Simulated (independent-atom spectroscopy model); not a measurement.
Model calculation of the angle-resolved photoelectron peak ratio of a uniform film on a substrate, with effective attenuation lengths from TPP-2M inelastic mean free paths (nominal band gaps) corrected for elastic scattering by the single-scattering albedo, Dirac-Hartree-Slater cross sections, magic-angle geometry in the dipole approximation. Angles are from the surface normal. Film Nb (8.16 g/cm³) on SiO₂ (2.2 g/cm³), photon energy 1486.7 eV, peaks Nb 3p3/2 (film) and O 1s (substrate).

Attenuation lengths: 1.62 nm for the film peak in the film, 1.40 nm for the substrate peak in the film and 2.59 nm in the substrate.

Q: The model is R = R∞·[1 − exp(−d/(L_f cos θ))]/exp(−d/(L_s cos θ)), with L_f and L_s the lengths of the film and substrate peaks in the film, and R∞ = 1.429 the ratio of the two bulk signals. How thick is the film?

```
emission angle (°)  film/substrate ratio
                 0                  7.28
                10                  7.53
                20                  8.40
                30                  10.2
                40                  14.1
                45                  17.6
                50                  23.4
                55                  33.8
```

A: d = 2.6 nm. At normal emission 1 − exp(−d/L_f) = 0.800 and exp(−d/L_s) = 0.157, which gives R ≈ 7.28.
